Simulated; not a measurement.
# PaGe (CsCl-type structure)

The computed numbers are results of PBEsol, scalar-relativistic (collinear spin) in a plane-wave PAW code at 420 eV, Γ-centred 10×10×10 mesh, 0.05 eV Gaussian smearing. The datasets are the program's generated set soft_2.

```xyz
2
Lattice="3.4753 0.0000 0.0000 0.0000 3.4753 0.0000 0.0000 0.0000 3.4753" Properties=species:S:1:pos:R:3 pbc="T T T"
Pa    0.0000    0.0000    0.0000
Ge    1.7376    1.7376    1.7376
```

The start was a prototype's sites filled with these elements, not a measured cell.

Magnetic state: non-magnetic, site spin moments none.

The cell is relaxed to zero pressure at this level.

The cell has space group Pm-3m (read at 0.01 Å). In it the stress is 0.00, 0.00, 0.00, 0.00, 0.00, 0.00 GPa and the largest force component 0.000 eV/Å. Each change below starts from this cell, without further relaxation. Stress is in GPa, positive in compression, in the order xx, yy, zz, yz, xz, xy; energies are counted from the cell above and are free energies with the smearing's entropy, which match forces and stress in a metal.

Question: One atom was moved along a Cartesian axis, and these forces appeared. Which atom, and about how far?
```
atom  Fx (eV/Å)     Fy     Fz
 Pa1      0.254  0.000  0.000
 Ge2     -0.254  0.000  0.000
```

Answer: Atom 2 (Ge) is moved by 0.05 Å along x; the energy changes by 6.3 meV per cell. Moving the other atom the opposite way is the same thing.

Question: A single strain component, atoms carried along, gave the stress -2.84, -3.58, -3.58, 0.00, 0.00, 0.00. Which component, and about how large?

Answer: An engineering strain of 3 % in xx; the energy changes by 10.5 meV per cell.

Scalar-relativistic only: spin–orbit splittings of the heavy atoms' levels are missing. The starting moments died out; a magnetic state reached from other starts isn't excluded.

Timing: 3 timed runs behind this (inputs of 2 atoms) took 3.8 to 6.8 s of wall time each, on 4 threads of Intel Xeon 6975P-C (Granite Rapids). Launch command: `dft run input.yaml --threads 4 --pin off --max-ram 4096MiB --backend cpu --events-out ev --progress --plain --runs-dir out`. The hosts were shared with other jobs. The program was a development build.
